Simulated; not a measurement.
**Mg2Ga5: computed property card**

Mg2Ga5:
```
CELL_PARAMETERS angstrom
     -4.29060     4.29060     3.52509
      4.29060    -4.29060     3.52509
      4.29060     4.29060    -3.52509
ATOMIC_POSITIONS crystal
  Mg 0.70082 0.70082 0.40164
  Mg 0.29918 0.29918 0.59836
  Mg 0.70082 0.29918 0.00000
  Mg 0.29918 0.70082 0.00000
  Ga 0.88391 0.18221 0.70170
  Ga 0.11609 0.81779 0.29830
  Ga 0.18221 0.48051 0.29830
  Ga 0.81779 0.51949 0.70170
  Ga 0.48051 0.18221 0.29830
  Ga 0.51949 0.81779 0.70170
  Ga 0.18221 0.88391 0.70170
  Ga 0.81779 0.11609 0.29830
  Ga 0.70673 0.70673 0.00000
  Ga 0.29327 0.29327 0.00000
```

Space group I4/mmm (No. 139); conventional cell a = 8.581 Å, b = 8.581 Å, c = 7.050 Å, α = 90.00°, β = 90.00°, γ = 90.00°.

Method: DFT-r²SCAN with PAW potentials. Geometry: relaxed at this level of theory. Other levels are named where they apply.

Cell and energy:

```json
{
  "volume_per_atom": "18.54 Å³",
  "density": "5.08 g/cm³",
  "Formation energy from the elements (no fitted shifts)": "-0.14 eV/atom"
}
```

Electronic structure:

```json
{
  "electronic_character": "metallic (no gap)",
  "Density of states at the Fermi level": "0.22 states/eV per atom (mean over ±0.08 eV)"
}
```

The workflow started from a Materials Project entry (that database holds measured and hypothetical structures alike); the Crystallography Open Database copy checked does not list it. Whether it is the stable phase at ambient conditions was not checked. Symmetry was held in the r²SCAN relaxation; whether a distortion lowers the energy is not shown. Axis ratios of metals converge slowly with the k-mesh, so a and c are less sure than the volume. The references are the lowest solids computed at this level, not always the standard phases. Scalar-relativistic: spin–orbit coupling is off unless named, which matters more the heavier the elements.

Potentials: the later of the program's two PAW sets.
